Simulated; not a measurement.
A starting guess for ScAl3N4:

```xyz
8
Lattice="3.3146 0.0000 0.0000 -1.6573 2.8706 0.0000 0.0000 0.0000 8.9636" Properties=species:S:1:pos:R:3 pbc="T T T"
Al     0.0000     0.0000     0.1295
Al     0.0000     1.9137     2.2495
N      0.0000     0.0000     2.2495
N      0.0000     1.9137     4.3642
Al     0.0000     0.0000     4.3642
Sc     0.0000     1.9137     6.7209
N      0.0000     0.0000     6.7209
N      0.0000     1.9137     0.1295
```

Problem. What pressure and largest force component does the unnamed program at the r²SCAN level (PAW) find here?

Solution. 5.0 GPa and 0.12 eV/Å.

Problem. Cell and atoms are relaxed under the start's symmetry. What changes?

Solution. The volume grows by 0.5 % and the energy changes by -48 meV/atom; space group P-6m2 (from P3m1). Structure at the end of this first relaxation, on a coarse k-mesh:
```xyz
8
Lattice="3.4361 0.0000 0.0000 -1.7181 2.9758 0.0000 0.0000 0.0000 8.3813" Properties=species:S:1:pos:R:3 pbc="T T T"
Al     0.0000     0.0000     0.0976
Al     0.0000     1.9838     2.0998
N      0.0000     0.0000     2.0998
N      0.0000     1.9838     4.0829
Al     0.0000     0.0000     4.1019
Sc     0.0000     1.9838     6.2904
N      0.0000     0.0000     6.2902
N      0.0000     1.9838     0.1165
```

The start of the workflow was typed in or built on a structure type; neither database checked (COD, Materials Project) lists it. Whether it is the stable phase at ambient conditions was not checked. The cell was relaxed with r²SCAN under the symmetry of its start; whether a distortion lowers the energy is not shown. The run is not spin-polarised.

Potentials: the earlier of the program's two PAW sets. The files were generated under PBE; for other functionals the program regenerates the frozen cores, and for LDA and PBEsol the local potential too.
